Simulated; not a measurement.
# A decomposition energy, worked out: LiCaO

All numbers below come from DFT PBE, scalar-relativistic, plane waves, PAW. Settings: cutoff 420 eV, Γ-centred meshes spaced at most about 0.3 Å⁻¹, and about 0.25 Å⁻¹ or finer for metals (2π included), Gaussian smearing. No spin polarisation.

Energies over the elements count from the elements' standard structures at the same level (O₂ as a molecule), with no fitted energy shifts.

These are static total energies at zero pressure. No dispersion correction is applied, so the spacing and binding between layers, chains or molecules are poorly described (LiCaO P4/nmm). A magnetic state wasn't ruled out in cells without spin, among them LiCaO P4/nmm.

A trial structure of LiCaO (reached from: ordered mixture on the cation sites of antifluorite; relaxed: space group P4/nmm (No. 129), a = 4.484 Å, c = 7.728 Å) has a formation energy of -1.485 eV/atom. At its composition the lowest mixture among the elements and 8 reference phases computed alike (known compounds that weren't computed, and may change it: CaO2, LiO3) consists of these:

```csv
phase,source,ΔE_f (eV/atom)
Li (solid),element,-0.004
CaO (Fm-3m),Materials Project,-2.947
```

The lowest database cell of Li (-0.004) lies slightly below the reference, hence the non-zero entry.

Task: Write the balanced decomposition and find its energy per atom, per formula unit and per mole of formula units.

Result: Balancing Li, Ca and O gives LiCaO → Li + CaO. The left side holds 3 atoms, and the products take 1/3 (Li) and 2/3 (CaO) of them. The mixture therefore lies at 1/3 × (-0.004) + 2/3 × (-2.947) = -1.966 eV/atom. The reaction energy is -1.966 − (-1.485) = -0.481 eV/atom. Times 3 atoms that is -1.443 eV per LiCaO, and times 96.485 it is -139 kJ per mole of LiCaO. Decomposition is downhill, so the trial structure is unstable against this mixture.
